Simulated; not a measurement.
Nb2NTe2:
```xyz
5
Lattice="3.4266 0.0000 0.0000 -1.7133 2.9675 0.0000 0.0000 0.0000 39.0000" Properties=species:S:1:pos:R:3 pbc="T T F"
Te     0.0000     1.9783    16.3860
Nb     1.7133     0.9892    18.4504
N      0.0000     0.0000    19.5000
Nb     0.0000     1.9783    20.5496
Te     1.7133     0.9892    22.6140
```
The layer is periodic in x and y and isolated along z.

Relaxed with PBE. Special points in fractions of this cell's reciprocal vectors: Γ (0.000, 0.000, 0.000); M (0.500, 0.000, 0.000); K (0.333, 0.333, 0.000).

**Question.** List the band energies nearest the Fermi level at these points for DFT-PBE with spin–orbit coupling with PAW potentials.

**Answer.** In eV from the Fermi level; about four levels below and three above (degenerate sets whole), none deeper than 8.9 eV; points with the same levels are listed once.

| k | below | above |
|---|---|---|
| Γ | -0.62 -0.62 -0.41 -0.41 | 0.03 0.03 0.56 0.56 |
| M | -1.27 -1.27 -1.05 -1.05 | 0.69 0.69 0.90 0.90 |
| K | -0.52 -0.52 -0.48 -0.48 | 1.58 1.58 2.01 2.01 |

Space group P-3m1 (M2XT2 MXene (fcc sites)-type). The layer was typed in or built on a layer type; whether it exists free-standing was not checked. The PBE relaxation kept the symmetry of its start; whether a distortion lowers the energy is not shown. The workflow began spin-polarised and lost its moments.

Potentials: the later of the program's two PAW sets.
